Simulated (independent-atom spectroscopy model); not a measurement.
Peak areas are calculated for a homogeneous solid (computed cross sections, dipole angular factors, TPP-2M paths, tabulated binding energies of the elements, no chemical shifts). The TPP-2M gap parameter is set to 0, which shortens the paths if the solid is an insulator. At this photon energy non-dipole terms are ignored and TPP-2M is extrapolated. Listed are full shells bound by more than 14 eV, with kinetic energy above 150 eV and area above 1 % of the strongest (a doublet is listed only if both partners pass the cuts on binding and kinetic energy, and then whole if its stronger partner passes 1 %); Auger lines and the 2s levels of N, O and F are left out, and shallow levels are bands in real solids. Conditions: photon energy 2984.3 eV, 60° between source and analyser; density 4.085 g/cm³.

Q: Which composition gives this spectrum?

| binding energy (eV) | relative intensity |
| --- | --- |
| 22.7 | 2.2 |
| 47.2 | 4.2 |
| 77.5 | 18.7 |
| 79.8 | 13.3 |
| 82.3 | 3.4 |
| 161.3 | 26.4 |
| 172.4 | 13.9 |
| 232.3 | 12.8 |
| 638.7 | 19.9 |
| 649.9 | 10.4 |
| 685.4 | 67.7 |
| 726.6 | 100.0 |
| 740.5 | 70.4 |
| 769.1 | 18.9 |
| 1003.0 | 99.3 |
| 1071.0 | 50.0 |
| 1211.0 | 36.9 |

In this model the signal per atom, relative to the largest, is 1.00 for the peak at 726.6, 0.398 for the peak at 638.7, 0.226 for the peak at 685.4.

A. CsMnF₃
B. Cs₂MnF₄
C. CsMnF₄
D. Cs₂MnF₆

A: D. Assignments: 22.7 Cs 5s, 47.2 Mn 3p, 77.5 Cs 4d5/2, 79.8 Cs 4d3/2, 82.3 Mn 3s, 161.3 Cs 4p3/2, 172.4 Cs 4p1/2, 232.3 Cs 4s, 638.7 Mn 2p3/2, 649.9 Mn 2p1/2, 685.4 F 1s, 726.6 Cs 3d5/2, 740.5 Cs 3d3/2, 769.1 Mn 2s, 1003.0 Cs 3p3/2, 1071.0 Cs 3p1/2, 1211.0 Cs 3s. Intensity over signal per atom gives Cs 100.0/1.00 ≈ 100, Mn 19.9/0.398 ≈ 50, F 67.7/0.226 ≈ 300, in the ratio 2 : 1 : 6.
